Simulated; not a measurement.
## AcSb in the antiNiAs structure

Method: PBEsol, scalar-relativistic; no spin polarisation; PAW, 600 eV, 8×8×4 k-mesh, Gaussian smearing of 0.05 eV. The datasets are the program's generated set soft_2.

```cif
data_structure
_symmetry_space_group_name_H-M 'P 1'
_symmetry_Int_Tables_number 1
_cell_length_a 4.6408
_cell_length_b 4.6408
_cell_length_c 7.9748
_cell_angle_alpha 90.000
_cell_angle_beta 90.000
_cell_angle_gamma 120.000
_cell_volume 148.74
loop_
_atom_site_label
_atom_site_type_symbol
_atom_site_fract_x
_atom_site_fract_y
_atom_site_fract_z
_atom_site_occupancy
Ac1 Ac 0.33333 0.66667 0.25000 1
Ac2 Ac 0.66667 0.33333 0.75000 1
Sb1 Sb 0.00000 0.00000 0.00000 1
Sb2 Sb 0.00000 0.00000 0.50000 1
```

The cell came from substitution into a structure type; whether the compound takes it is for experiment to say.

The cell above was scaled in volume, and shape and atoms were relaxed at each volume within its symmetry. Energies are counted from the cell above.

```csv
V (Å³/atom),ΔE (meV/atom),P from the stress (GPa)
35.698,10.15,2.28
36.442,2.40,1.07
37.186,0.00,-0.01
37.929,2.44,-0.99
38.673,9.15,-1.86
```

Question: Do the energies and the pressures agree? Compare −ΔE/ΔV between neighbouring points (1 meV/Å³ = 0.1602 GPa) with the mean of their pressures.

Answer: 
```tsv
interval (Å³/atom)	−ΔE/ΔV (GPa)	mean P (GPa)
35.70 to 36.44	1.7	1.7
36.44 to 37.19	0.5	0.5
37.19 to 37.93	-0.5	-0.5
37.93 to 38.67	-1.4	-1.4
```
They differ by 0.02 GPa at most.

Question: What do the two routes give for V0, B0 and B0′?

Answer: A third-order Birch–Murnaghan fit of the energies: V0 = 37.17 Å³/atom, B0 = 52 GPa, B0′ = 4.6. A polynomial of P in ln V, with B = −dP/d ln V at P = 0: V0 = 37.18 Å³/atom, B0 = 52 GPa, B0′ = 4.5.

B0·V0 = 51.8 GPa × 37.17 Å³ = 12.02 eV/atom sets the scale: near the minimum ΔE ≈ ½ B0 V0 x², with x = V/V0 − 1, and a pressure of 0.5 GPa squeezes the volume by about 1 %. At the ends of the curve: x = −4.0 % predicts 9.4 meV/atom and the run gives 10.2; x = +4.0 % predicts 9.8 meV/atom and the run gives 9.2. The lopsidedness is anharmonic: atoms resist being pushed together more than being pulled apart.

Spin–orbit coupling, which matters for such heavy elements, is left out. The run is a metal.

Wall times with 4 atoms in the input, where recorded: PBEsol fixed-volume relaxation (4 runs), 22 to 29 s each; PBEsol single point, 49 s. They ran on 4 threads (processor not recorded). Launch command: `dft run input.yaml --threads 4 --pin off --max-ram 4096MiB --backend cpu --events-out ev --progress --plain --runs-dir out`. This isn't a like-for-like benchmark. The program was a development build.
